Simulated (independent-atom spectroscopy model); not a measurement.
# Microprobe k-ratios of CsBi₂

Material: CsBi₂, density 7.874 g/cm³ (from a DFT-relaxed cell). k-ratios are calculated against notional pure-element standards by Monte Carlo with 8000 tracks; absorption is included, secondary fluorescence is not, and H to Be give no line.

Beam 15 keV at normal incidence, take-off angle 52.5°.

```
 line  mass share (%)  k-ratio  k / mass fraction  escaping fraction  mean depth (nm)
Cs Lα            24.1    0.231               0.96               0.84              200
Bi Mα            75.9    0.730               0.96               0.80              230
```

Run: 0.54 s of CPU time on 1 thread of Intel(R) Xeon(R) Processor @ 2.60GHz (shared host), peak memory 0.87 GiB. The time includes the standards where they had not yet been cached.
